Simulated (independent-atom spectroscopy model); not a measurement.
Simulated survey. Each area is atoms × Dirac-Hartree-Slater cross section × dipole angular factor (unpolarised light) × TPP-2M mean free path, with flat transmission and tabulated elemental binding energies, so there are no chemical shifts. The TPP-2M gap parameter is set to 0, which shortens the paths if the solid is an insulator. Listed are full shells bound by more than 14 eV, with kinetic energy above 150 eV and area above 1 % of the strongest (a doublet is listed only if both partners pass the cuts on binding and kinetic energy, and then whole if its stronger partner passes 1 %); Auger lines and the 2s levels of N, O and F are left out, and shallow levels are bands in real solids. Conditions: photon energy 1486.7 eV, 54.7° between source and analyser; density 8.454 g/cm³.

Q: Which composition gives this spectrum?

```tsv
binding energy (eV)	relative intensity
16.9	13.2
17.7	9.2
22.6	3.2
28.7	1.6
45.6	1.6
73.5	23.5
122.9	7.0
150.5	60.0
284.1	20.6
322.4	9.3
396.0	7.4
443.9	100.0
451.4	68.7
665.3	57.8
703.2	27.5
827.2	17.7
1241.1	84.9
1276.9	53.9
```

In this model the signal per atom, relative to the largest, is 0.706 for the peak at 443.9, 1.00 for the peak at 1241.1.

A. Tb₂In
B. Tb₃In₅
C. Tb₃In
D. TbIn₃

A: B. Assignments: 16.9 In 4d5/2, 17.7 In 4d3/2, 22.6 Tb 5p3/2, 28.7 Tb 5p1/2, 45.6 Tb 5s, 73.5 In 4p, 122.9 In 4s, 150.5 Tb 4d, 284.1 Tb 4p3/2, 322.4 Tb 4p1/2, 396.0 Tb 4s, 443.9 In 3d5/2, 451.4 In 3d3/2, 665.3 In 3p3/2, 703.2 In 3p1/2, 827.2 In 3s, 1241.1 Tb 3d5/2, 1276.9 Tb 3d3/2. Intensity over signal per atom gives In 100.0/0.706 ≈ 140, Tb 84.9/1.00 ≈ 85, in the ratio 5 : 3.
